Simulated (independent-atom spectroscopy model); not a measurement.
Model calculation of the angle-resolved photoelectron peak ratio of a uniform film on a substrate, with effective attenuation lengths from TPP-2M inelastic mean free paths (nominal band gaps) corrected for elastic scattering by the single-scattering albedo, Dirac-Hartree-Slater cross sections, magic-angle geometry in the dipole approximation. Angles are from the surface normal. Film MoS₂ (4.51 g/cm³) on Si (2.33 g/cm³), photon energy 1253.6 eV, peaks Mo 3d5/2 (film) and Si 2s (substrate).

Attenuation lengths: 1.76 nm for the film peak in the film, 1.87 nm for the substrate peak in the film and 2.33 nm in the substrate.

**Question.** The model is R = R∞·[1 − exp(−d/(L_f cos θ))]/exp(−d/(L_s cos θ)), with L_f and L_s the lengths of the film and substrate peaks in the film, and R∞ = 1.690 the ratio of the two bulk signals. How thick is the film?

```
emission angle (°)  film/substrate ratio
                 0                 0.636
                10                 0.647
                20                 0.683
                30                 0.751
                40                 0.869
                45                 0.958
                50                  1.08
                55                  1.24
```

**Answer.** d = 0.57 nm. At normal emission 1 − exp(−d/L_f) = 0.277 and exp(−d/L_s) = 0.737, which gives R ≈ 0.636.
